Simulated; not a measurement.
This input for AcOsGe in the BaPtSb-type structure was spoiled on purpose:

```yaml
crystal:
  lattice:
    - [4.258638256094, 2.8867510956e-11, 0.0]
    - [-2.129319128072, 3.688088915291, 0.0]
    - [0.0, 0.0, 4.4822087808]
  atoms:
    - { symbol: Ac, position: [0.0, 0.0, 0.0] }
    - { symbol: Os, position: [0.6666666666667, 0.3333333333333, 0.5] }
    - { symbol: Ge, position: [0.3333333333333, 0.6666666666667, 0.5] }
basis:
  ecutwfc: 600
  ecutrho_ratio: 5
kpoints:
  mp_grid: { grid: [8, 8, 8] }
hamiltonian:
  xc: pbesol
scf:
  occupations: { method: gaussian, width: 0.05 }
  convergence: { dr2_threshold: 0.0 }
  max_iter: 80
output:
  forces: true
  stress: true
```

Launched as:
```sh
dft run input.yaml --threads 4 --pin off --max-ram 4096MiB --backend cpu --events-out ev --progress --plain --runs-dir out
```

Q: What is wrong with it?

A: A threshold that can't be met. Against the sound input: scf.convergence.dr2_threshold: 0.0 (the cap on iterations is only a precaution).

What the program printed:

```
Error: invalid value for `scf.convergence.dr2_threshold`: must be finite and > 0; got 0 eV
```

The input was refused before any iteration. Run time: 0.02 s on 4 threads of Arm Neoverse V1 (shared host), peak memory 0.03 GiB. The run before the change (PBEsol, 600 eV, 8×8×8 mesh) gave:

| run | P (GPa) | gap on the mesh (eV) | cell moment (μB) | largest force component (eV/Å) |
| --- | --- | --- | --- | --- |
| sound | 0.0 | metal | – | 0.000 |

The structure was built from a prototype; whether the compound forms in it isn't claimed.

Of that run: The cell is a metal with an odd number of electrons, and spin polarisation wasn't tried.
